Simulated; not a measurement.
Input:

Input:
```yaml
crystal:
  lattice:
    - [4.3439704445, 0.0, 0.0]
    - [0.0, 3.4377487959, 0.0]
    - [-2.0563744665, 0.0, 3.9314923966]
  atoms:
    - { symbol: O, position: [0.9164513283, 0.0, 0.0770367159] }
    - { symbol: O, position: [0.0835486717, 0.0, 0.9229632841] }
    - { symbol: O, position: [0.4164419848, 0.5, 0.5770275205] }
    - { symbol: O, position: [0.5835580152, 0.5, 0.4229724795] }
kpoints:
  mp_grid: { grid: [7, 8, 7] }
  band_path:
    path:
      - [[0.0, 0.0, 0.0], [0.0, 0.5, 0.0], [0.0, 0.5, 0.5], [0.0, 0.0, 0.5], [0.0, 0.0, 0.0], [-0.5, 0.0, 0.5], [-0.5, 0.5, 0.5], [0.0, 0.5, 0.0], [-0.5, 0.5, 0.0], [-0.5, 0.0, 0.0], [0.0, 0.0, 0.0]]  # Γ-Z-D-B-Γ-A-E-Z-C_2-Y_2-Γ
      - [VBM, CBM]
    npoints: 11
hamiltonian:
  xc: r2scan
  dispersion: d4
  pseudopotentials: { paw: { folder: ./paw }, kind: paw }
magnetization: { spin_polarized: true }
scf:
  n_extra_bands: 10
  convergence: { dr2_threshold: 0.0000000001 }
  occupations: { method: gaussian, width: 0.02 }
checkpoint: { write: static.run }
output:
  forces: true
  stress: true
  eigenvalues: true
  cutoff_correction: 700 eV
  dos:
    e_range: [-15.0, 12.0]
    de: 0.05
    nscf_kmesh: { grid: [11, 12, 11] }
    projected: { site_lists: { cell: [O] } }
```

Output (shortened):

```
Pseudopotential: O, paw, valence charge 6
Functional definition: r2SCAN
Crystal: 4 atoms, lattice volume = 58.711 Å³
Basis set: ecut = 500 eV, 1485 PW (Γ), exchange–correlation on 128×108×144 points (64 copies of the dense FFT grid, shifted against one another)
Bands: 22, of which v1, the nominal top of the filled ones, is band 12 counted from 1 (11 counted from 0)
Symmetry: 4 space group operations
Space group: P2/m (ITA 10), of the structure as read, at distance tolerance 3.9e-5 Å
k-points: 125 of 392
SCF iter   1: F=—  HF=-2263.335127 eV  |F-HF|=—  |Δ(HF+E_count)|=         —  Δρ=5.12e-2 (↑5.12e-2 ↓5.12e-2)  dr2=1.03e0  dr2_τ=1.07e-1  dr2_m=8.07e-1  M=0.000 μB ∫|m|=3.585 μB  β_m=1.00  ethr=3.10e-3  ⟨swp⟩=5.5  Hψ=23868  notcnv=0  defer=3
preconditioner: auto → none
SCF iter   2: F=—  HF=-2263.892041 eV  |F-HF|=—  |Δ(HF+E_count)|=   5.57e-1  Δρ=2.38e-2 (↑2.38e-2 ↓2.38e-2)  dr2=3.50e-1  dr2_τ=8.36e-3  dr2_m=7.07e-2  M=0.000 μB ∫|m|=3.809 μB  β_m=1.00  ethr=3.10e-3  ⟨swp⟩=2.0  Hψ=12094  notcnv=0  defer=910  κ⁻¹=1.0e0(r=1)
spin-set hold released at iteration 2 (site moments show no strong build)
SCF iter   3: F=—  HF=-2263.940829 eV  |F-HF|=—  |Δ(HF+E_count)|=   4.88e-2  Δρ=5.71e-3 (↑5.71e-3 ↓5.71e-3)  dr2=9.91e-3  dr2_τ=1.10e-3  dr2_m=5.49e-3  M=0.000 μB ∫|m|=3.872 μB  β_m=0.30  ethr=1.46e-3  ⟨swp⟩=2.0  Hψ=8978  notcnv=0  defer=910  κ⁻¹=1.9e-1(r=2)
SCF iter   4: F=—  HF=-2264.083740 eV  |F-HF|=—  |Δ(HF+E_count)|=   1.43e-1  Δρ=3.72e-3 (↑3.72e-3 ↓3.72e-3)  dr2=4.40e-3  dr2_τ=1.76e-4  dr2_m=2.99e-3  M=0.000 μB ∫|m|=3.893 μB  β_m=0.30  ethr=4.13e-5  ⟨swp⟩=2.0  Hψ=11036  notcnv=0  defer=922  κ⁻¹=1.9e-3(r=3)
SCF iter   5: F=—  HF=-2264.213096 eV  |F-HF|=—  |Δ(HF+E_count)|=   1.29e-1  Δρ=1.54e-3 (↑1.54e-3 ↓1.54e-3)  dr2=2.55e-4  dr2_τ=4.35e-5  dr2_m=1.10e-3  M=0.000 μB ∫|m|=3.918 μB  β_m=0.30  ethr=1.83e-5  ⟨swp⟩=3.0  Hψ=10050  notcnv=0  defer=922  κ⁻¹=5.1e-4(r=4)
SCF iter   6: F=—  HF=-2264.226991 eV  |F-HF|=—  |Δ(HF+E_count)|=   1.39e-2  Δρ=9.07e-4 (↑9.07e-4 ↓9.07e-4)  dr2=6.45e-5  dr2_τ=1.72e-5  dr2_m=3.80e-4  M=0.000 μB ∫|m|=3.929 μB  β_m=0.30  ethr=1.06e-6  ⟨swp⟩=2.3  Hψ=9551  notcnv=0  defer=922  κ⁻¹=6.5e-5(r=5)
SCF iter   7: F=—  HF=-2264.227539 eV  |F-HF|=—  |Δ(HF+E_count)|=   5.48e-4  Δρ=2.36e-4 (↑2.36e-4 ↓2.36e-4)  dr2=1.71e-6  dr2_τ=1.18e-6  dr2_m=2.93e-5  M=0.000 μB ∫|m|=3.934 μB  β_m=0.30  ethr=2.69e-7  ⟨swp⟩=2.0  Hψ=8542  notcnv=0  defer=922  κ⁻¹=8.2e-6(r=6)
SCF iter   8: F=—  HF=-2264.227521 eV  |F-HF|=—  |Δ(HF+E_count)|=   1.85e-5  Δρ=4.62e-5 (↑4.62e-5 ↓4.62e-5)  dr2=1.10e-6  dr2_τ=9.06e-8  dr2_m=5.01e-7  M=0.000 μB ∫|m|=3.936 μB  β_m=0.30  ethr=7.14e-9  ⟨swp⟩=3.1  Hψ=8775  notcnv=0  defer=922  κ⁻¹=8.6e-7(r=7)
SCF iter  13: F=-2264.227566 eV  HF=-2264.227566 eV  |F-HF|=2.02e-10  |Δ(HF+E_count)|=   2.40e-8  Δρ=3.42e-7 (↑3.41e-7 ↓3.42e-7)  dr2=1.67e-11  dr2_τ=4.71e-12  dr2_m=5.60e-11  M=0.000 μB ∫|m|=3.935 μB  ethr=1.00e-12  ⟨swp⟩=9.4  Hψ=24732  notcnv=0
SCF 1 converged in 13 iterations: F = -2264.227566 eV  dr2 = 1.67e-11
Stability not checked (another_mixer)
NSCF: frozen V_eff on 80 k-points
NSCF: frozen V_eff on 80 k-points
NSCF: frozen V_eff on 80 k-points
NSCF: frozen V_eff on 80 k-points
NSCF: frozen V_eff on 36 k-points
NSCF: frozen V_eff on 15 k-points
NSCF: frozen V_eff on 14 k-points
NSCF: frozen V_eff on 14 k-points
NSCF: frozen V_eff on 7 k-points
NSCF: frozen V_eff on 123 k-points
NSCF: frozen V_eff on 427 k-points
SCF converged after 13 iterations
Magnetization: 0.0000 μB (12.0000 up, 12.0000 down)
Absolute magnetization: 3.9332 μB (∫|ρ↑−ρ↓|, with the PAW one-centre terms)
Spin contamination: 1.8632 ħ² per cell (⟨S²⟩ above its minimum at these occupations)
Per-site moments (μB) at R_I (Å): [(0.5558505276931579, 0.49742429268785826), (0.5558505276931578, 0.49742429268785826), (-0.5558513638345841, 0.4974247768497047), (-0.555851363834584, 0.4974247768497047)]
Free energy (F): -2264.227566 eV
Harris-Foulkes:  -2264.227566 eV  (|F-HF|=2.02e-10)
Internal energy: -2264.227566 eV  (E = F + TS)
E sigma→0 (E₀):  -2264.227566 eV
Estimated correction to a cutoff of 700 eV: -0.018079 eV
Fermi energy:    0.465999 eV
--- Per-component energies (eV) ---
  E_band       = -255.578708
  E_kinetic    = 661.074043
  E_local      = -1894.870135  (includes V_loc(G=0)·N_el)
  E_nonlocal   = 209.859738
  E_hartree    = 656.740493
  E_xc         = -275.241398
  E_vxc        = -399.900671  (∫ρ·V_xc dr)
  E_paw        = -654.830663  (= ΣΔE_a)
  E_vpaw       = -173.729481  (= ΣTr[D̂ρ^β])
  E_aug_tail   = 0.001039  (compensation charges beyond the density's cutoff)
  E_vtau       = 28.505612  (kinetic-family band-sum trace: ∫τ·v_τ [+ j·A + Jᵃ·Aᵃ] dr)
  E_ewald      = -966.722978
  E_disp       = -0.109940  (pairwise vdW)
  E_core_change = -0.127765  (= ΣΔE_core)
  E_smearing   =  0.000000  (= −TS)
  E_closure    =  0.000000  (closes the sum)
  Σ components = -2264.227566   (vs F -2264.227566, Δ=0.00e0)
  [band-id]    e_kinetic+e_local+e_nonlocal+2·e_hartree+e_vxc+e_vpaw+e_augmentation_tail+e_vtau = -255.578869   (vs E_band -255.578708, Δ=-1.61e-4)
--- Forces (eV/Å), atoms counted from 1 ---
  atom   1  O     -0.00107288     0.00000000     0.00049991
  atom   2  O      0.00107288     0.00000000    -0.00049991
  atom   3  O     -0.00096145     0.00000000     0.00052542
  atom   4  O      0.00096145     0.00000000    -0.00052542
  max |Σ_I F_I| component: 0.00e0 eV/Å
--- Stress (GPa, compression-positive) ---
       -0.001886       0.000000      -0.001140
        0.000000       0.000645       0.000000
       -0.001134       0.000000      -0.004499
  P = ⅓ Tr σ = -0.0019 GPa (-0.019 kbar)
--- Band table (eV; the first three rows and the last of 250) ---
  k-point 0 ↑: bands = ["-28.2512", "-26.8962", "-15.5663", "-13.2098", "-8.2651", "-8.1969", "-7.8790", "-6.5134", "-5.2512", "-5.2354", "-1.4063", "-0.8547", "2.1982", "2.5348", "8.4203", "10.5562", "11.6430", "12.3955", "14.0604", "15.5316", "17.4890", "17.5084"]
  k-point 1 ↑: bands = ["-28.2458", "-26.9010", "-15.5777", "-13.2286", "-8.2466", "-8.1375", "-7.8639", "-6.5246", "-5.3115", "-5.2533", "-1.3453", "-0.8596", "2.1807", "2.5219", "8.5652", "10.3825", "11.7954", "12.3700", "13.9184", "15.2164", "17.8240", "18.0327"]
  k-point 2 ↑: bands = ["-28.2336", "-26.9119", "-15.6030", "-13.2702", "-8.1952", "-8.0054", "-7.8293", "-6.5519", "-5.4537", "-5.2944", "-1.2035", "-0.8707", "2.1389", "2.4930", "8.9180", "10.0619", "11.8670", "12.4627", "13.8751", "14.6938", "17.4368", "19.0839"]
  k-point 124 ↓: bands = ["-28.1906", "-26.8868", "-15.5932", "-13.2664", "-8.3648", "-8.1696", "-7.6907", "-6.5626", "-5.6584", "-5.4259", "-1.3157", "-1.1108", "2.0364", "2.3355", "9.7959", "10.6043", "13.2651", "13.4630", "14.2593", "14.3468", "15.3327", "15.4537"]
```

Cost: roughly 2.1 core-minutes on shared cores.

Space group C2/m (α-O2). The cell was relaxed with r²SCAN+D4 under the symmetry of its start, as lowered by the spin order. The run started spin-polarised, from site moments left out of the input above. Spin order of the final state: antiferromagnetic, chosen from 5 collinear starts compared on coarse meshes (ties went to the first, and starts can fall back to one state), not a proven ground state. Textbook magnetic order: antiferromagnetic. The substance is a gas or liquid at ambient conditions; this is its low-temperature solid. Other orbital occupations within this spin state were not tried. No Hubbard U is applied. Point labels and valley counts follow the cell and symmetry of the run, lower than the named group.

Potentials: the earlier of the program's two PAW sets. The files were generated under PBE; for other functionals the program regenerates the frozen cores, and for LDA and PBEsol the local potential too.

The program is a plane-wave DFT code.
